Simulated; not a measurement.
CoMo:
```
CELL_PARAMETERS angstrom
      0.00000     2.39947     2.39947
      2.39947     0.00000     2.39947
      2.39947     2.39947     0.00000
ATOMIC_POSITIONS crystal
  Co 0.00000 0.00000 0.00000
  Mo 0.50000 0.50000 0.50000
```

Relaxed with PBEsol. Special points in fractions of this cell's reciprocal vectors: Γ (0.000, 0.000, 0.000); X (0.500, 0.000, 0.500); U (0.625, 0.250, 0.625); K (0.375, 0.375, 0.750); L (0.500, 0.500, 0.500); W (0.500, 0.250, 0.750).

Task: List the band energies nearest the Fermi level at these points for PBEsol in a plane-wave PAW code.

Result: In eV from the Fermi level; about four levels below and three above (degenerate sets whole), none deeper than 8.9 eV; points with the same levels are listed once.

| k | below | above |
|---|---|---|
| Γ | -4.42 -4.42 -4.12 -4.12 -4.12 | 1.48 1.48 1.48 |
| X | -2.80 -1.44 -1.44 -0.68 | 1.26 1.26 1.31 |
| U | -2.91 -2.79 -1.69 -0.43 | 0.41 0.76 1.02 |
| L | -2.05 -2.05 -1.60 -1.60 -0.10 | 0.72 0.72 3.52 |
| W | -3.09 -1.69 -1.42 -1.04 | 0.21 0.21 1.24 |

Space group Fm-3m (rock salt). The start of the workflow was typed in or built on a structure type; neither database checked (COD, Materials Project) lists it. Whether it is the stable phase at ambient conditions was not checked. Symmetry was held in the PBEsol relaxation. At this level the phase is mechanically unstable. The workflow began spin-polarised and lost its moments. Its formation energy is positive at this level, so this hypothetical phase is also unstable against the elements. Scalar-relativistic: spin–orbit coupling is off unless named, which matters more the heavier the elements.

Potentials: the earlier of the program's two PAW sets. The files were generated under PBE; for other functionals the program regenerates the frozen cores, and for LDA and PBEsol the local potential too.
